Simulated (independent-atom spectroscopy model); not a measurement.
X-ray reflectivity of WS₂ / MgO

Model calculation of the specular X-ray reflectivity by Parratt recursion with Névot-Croce roughness and Henke factors; no beam divergence or background; θ is the grazing angle of incidence, not 2θ. Photon energy 8047.8 eV; layers from the top.

```
layer  density (g/cm³)  thickness (nm)  roughness of its top (nm)
  WS₂             6.59              51                       0.69
  MgO             3.58       substrate                       0.46
```

(θ (°), log₁₀ R): (0.070, -0.01), (0.090, -0.02), (0.110, -0.02), (0.130, -0.03), (0.150, -0.03), (0.170, -0.04), (0.190, -0.04), (0.210, -0.05), (0.230, -0.06), (0.250, -0.07), (0.270, -0.08), (0.290, -0.10), (0.310, -0.14), (0.330, -0.24), (0.350, -0.54), (0.370, -0.80), (0.390, -0.98), (0.410, -1.11), (0.430, -1.44), (0.450, -1.31), (0.470, -1.56), (0.490, -1.82), (0.510, -1.63), (0.530, -1.81), (0.550, -2.18), (0.570, -1.98), (0.590, -1.96), (0.610, -2.33), (0.630, -2.43), (0.650, -2.19), (0.670, -2.32), (0.690, -2.74), (0.710, -2.61), (0.730, -2.44), (0.750, -2.64), (0.770, -3.06), (0.790, -2.82), (0.810, -2.67), (0.830, -2.91), (0.850, -3.33), (0.870, -3.03), (0.890, -2.89), (0.910, -3.14), (0.930, -3.58), (0.950, -3.26), (0.970, -3.10), (0.990, -3.34), (1.010, -3.82), (1.030, -3.50), (1.050, -3.31), (1.070, -3.51), (1.090, -4.04), (1.110, -3.76), (1.130, -3.51), (1.150, -3.66), (1.170, -4.22), (1.190, -4.04), (1.210, -3.71), (1.230, -3.81), (1.250, -4.35)

The reflectivity stays below one half from 0.35° on. Away from its ends the grid shows 11 minima deeper than 0.02 in log₁₀ R, and log₁₀ R is -4.4 at 1.25°.
